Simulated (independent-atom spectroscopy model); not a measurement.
**Photoelectron survey of Sb₂Ru**

Material: Sb₂Ru, density 9.063 g/cm³ (from a cell in the Crystallography Open Database). Simulated without chemical shifts from Dirac-Slater cross sections, dipole angular factors and TPP-2M paths; analyser transmission is flat. The TPP-2M gap parameter is set to 0, which shortens the paths if the solid is an insulator. Listed are full shells bound by more than 14 eV, with kinetic energy above 150 eV and area above 1 % of the strongest (a doublet is listed only if both partners pass the cuts on binding and kinetic energy, and then whole if its stronger partner passes 1 %); Auger lines and the 2s levels of N, O and F are left out, and shallow levels are bands in real solids.

Conditions: photon energy 1486.7 eV, 54.7° between source and analyser.

Peaks as binding energy (eV) (assignment, relative intensity): 32.1 (Sb 4d5/2, 15.7), 33.3 (Sb 4d3/2, 10.9), 43.2 (Ru 4p3/2, 4.5), 46.3 (Ru 4p1/2, 2.3), 75.0 (Ru 4s, 2.2), 95.6 (Sb 4p, 23.6), 153.2 (Sb 4s, 6.8), 280.0 (Ru 3d5/2, 26.8), 284.2 (Ru 3d3/2, 18.4), 461.5 (Ru 3p3/2, 22.4), 483.3 (Ru 3p1/2, 11.1), 528.2 (Sb 3d5/2, 100.0), 537.5 (Sb 3d3/2, 68.7), 586.1 (Ru 3s, 7.8), 766.4 (Sb 3p3/2, 50.0), 812.7 (Sb 3p1/2, 23.1), 940.0 (Sb 3s, 14.3).

**Question.** How do the shares of the listed intensity compare with the atomic fractions?

**Answer.** Sb: 76.6 % of the intensity, 66.7 % of the atoms; Ru: 23.4 % of the intensity, 33.3 % of the atoms. Subshell cross sections and mean free paths differ from peak to peak.
